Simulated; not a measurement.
Ga2AsP: N on the As sites

The calculation used DFT PBEsol, scalar-relativistic, plane waves, PAW. Run with 420 eV cutoff, 8×8×6 k-mesh, Gaussian smearing of 0.10 eV, no spin polarisation.

Starting point, cell and atoms relaxed:

```
CELL_PARAMETERS angstrom
0.00000 -6.79338 0.00000
5.88324 -3.39669 0.00000
0.00000 -2.26446 6.40863
ATOMIC_POSITIONS crystal
Ga 0.66916 0.66667 0.99251
Ga 0.33583 0.33333 0.99251
Ga 0.00250 0.00000 0.99251
Ga 0.16409 0.66667 0.50774
Ga 0.83075 0.33333 0.50774
Ga 0.49742 0.00000 0.50774
P 0.04156 0.66667 0.87533
P 0.70822 0.33333 0.87533
P 0.37489 0.00000 0.87533
As 0.54186 0.66667 0.37442
As 0.20853 0.33333 0.37442
As 0.87519 0.00000 0.37442
```

N takes some of the 3 As sites (atoms counted from 1 in the order above); cell and atoms are relaxed within the symmetry of each ordered start. The mixing energy is per mixed site over the two end members in this structure and cell, which needn't be the stable phases, so a gain doesn't show that the mixture is stable. These are small ordered cells, not random alloys. Gaps are Kohn–Sham gaps, read on the k-mesh where the zone wasn't searched.

```json
{"x(N)": "0.000", "sites with N": "none", "ΔH_mix (meV/site)": "0.0", "V (Å³/atom)": "21.34", "excess V (%)": "0.00", "space group": "R3m (160)", "gap (eV)": "0.96"}
{"x(N)": "0.667", "sites with N": "10 12", "ΔH_mix (meV/site)": "-28.6", "V (Å³/atom)": "17.16", "excess V (%)": "-1.83", "space group": "Cm (8)", "gap (eV)": "0.07"}
{"x(N)": "1.000", "sites with N": "all", "ΔH_mix (meV/site)": "0.0", "V (Å³/atom)": "15.55", "excess V (%)": "0.00", "space group": "R3m (160)", "gap (eV)": "metal"}
```

Timing: 4 of the runs behind this (inputs of 12 atoms) took 3.3 to 16 min of wall time each, on 2 threads of Arm Neoverse V1. Launch command: `dft run input.yaml --threads 2 --pin off --max-ram 5120MiB --backend cpu --events-out ev --progress --plain --runs-dir out`. The hosts were shared with other jobs. The program was a development build.
